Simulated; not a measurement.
CuI (zinc blende, F-43m) under volume change, plane-wave PAW HSE06, scaled uniformly.

```tsv
V (Å³/atom)	E − E(relaxed) (meV/atom)	P (GPa)	gap on the k-mesh (eV)
25.748	32.0	4.43	2.80
26.597	13.3	2.67	2.73
27.445	3.2	1.21	2.66
28.294	0.0	0.00	2.60
29.143	2.7	-1.01	2.55
29.992	10.3	-1.84	2.50
30.841	21.9	-2.52	2.45
```

Question: What does a third-order Birch–Murnaghan fit give for V₀, B₀ and B′?

Answer: V₀ = 28.29 Å³/atom, B₀ = 36.7 GPa, B′ = 5.3.

Question: How does the gap respond to pressure near equilibrium?

Answer: dE_g/d ln V ≈ -1.9 eV, so dE_g/dP = −(dE_g/d ln V)/B₀ ≈ 52 meV/GPa (for the gap sampled on this mesh).

Symmetry was held in the HSE06 relaxation. No spin polarisation was allowed. Scalar-relativistic: spin–orbit coupling is off unless named, which matters more the heavier the elements.

Potentials: the later of the program's two PAW sets.
